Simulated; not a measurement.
Au:
```
Au
1.0
    4.47463     0.00000     0.00000
   -2.23732     3.87515     0.00000
    0.00000     0.00000    26.00000
Au
2
Direct
  0.33333   0.66667   0.50000
  0.66667   0.33333   0.50000
```
The layer is periodic in x and y and isolated along z.

Relaxed with PBE.

Q: Decompose the optical modes at Γ and say which are infrared and Raman allowed.

A: Point group 6/mmm: B1g + E2g. Infrared: none. Raman: E2g.

Q: Assign frequencies (DFPT, PBE in a plane-wave PAW code).

A: B1g 39, E2g 161 cm⁻¹.

Space group P6/mmm (flat honeycomb-type). The layer was typed in or built on a layer type; whether it exists free-standing was not checked. It is flat by the symmetry kept. The PBE relaxation kept the symmetry of its start; its stability against distortions is not shown here. As this level gives no gap, phonon frequencies hold no LO–TO term and depend on the k-mesh and smearing (Fermi–Dirac, 0.1 eV here). Spin–orbit coupling is left out wherever it is not named.

Potentials: the later of the program's two PAW sets.
